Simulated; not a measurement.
Total density of states per atom from DFT-PBEsol with PAW potentials, in 0.25 eV bins, energy from the valence-band maximum:

(E (eV), states/eV/atom): (-7.85, 0.00); (-7.60, 0.00); (-7.35, 0.00); (-7.10, 0.00); (-6.85, 0.00); (-6.60, 0.00); (-6.35, 0.00); (-6.10, 0.00); (-5.85, 0.00); (-5.60, 0.00); (-5.35, 0.00); (-5.10, 0.00); (-4.85, 0.00); (-4.60, 0.00); (-4.35, 0.00); (-4.10, 0.00); (-3.85, 0.00); (-3.60, 0.97); (-3.35, 0.37); (-3.10, 0.00); (-2.85, 0.00); (-2.60, 0.00); (-2.35, 0.00); (-2.10, 0.84); (-1.85, 1.01); (-1.60, 1.43); (-1.35, 1.52); (-1.10, 1.61); (-0.85, 1.13); (-0.60, 1.74); (-0.35, 2.31); (-0.10, 1.75); (0.15, 0.00); (0.40, 0.00); (0.65, 0.00); (0.90, 0.00); (1.15, 0.00); (1.40, 0.56); (1.65, 0.78); (1.90, 0.00); (2.15, 0.00); (2.40, 0.00); (2.65, 0.00); (2.90, 0.00); (3.15, 0.00); (3.40, 0.00); (3.65, 0.00); (3.90, 0.00); (4.15, 0.00); (4.40, 0.00); (4.65, 0.00); (4.90, 0.00); (5.15, 0.00); (5.40, 0.00); (5.65, 0.00); (5.90, 0.00); (6.15, 0.00)

**Question.** Pick the material that matches.
A) KNdTe2, R-3m (Nd on 3a, Te on 6c, K on 3b)
B) NiO, nearly rock salt
C) KF2, P4_2/mnm (K on 2b, F on 4f)
D) Cd, hcp (Mg type)

**Answer.** C, KF2, P4_2/mnm (K on 2b, F on 4f). Top 1 eV of the valence band: F 2p 99 %. Bottom 1 eV of the conduction band: F 2p 97 %. Projections are on Löwdin-orthogonalised atomic valence shells; empty p or d shells of many metals are not among them.

The first step of the workflow began from a Materials Project structure, measured or hypothetical; the Crystallography Open Database copy checked does not list it. Its standing as an ambient phase is unchecked. The cell was relaxed with PBEsol under the symmetry of its start; its stability against distortions is not shown here. Magnetic state: ferromagnetic, the only order run, not a proven ground state. No Hubbard U is applied.

Potentials: the later of the program's two PAW sets.
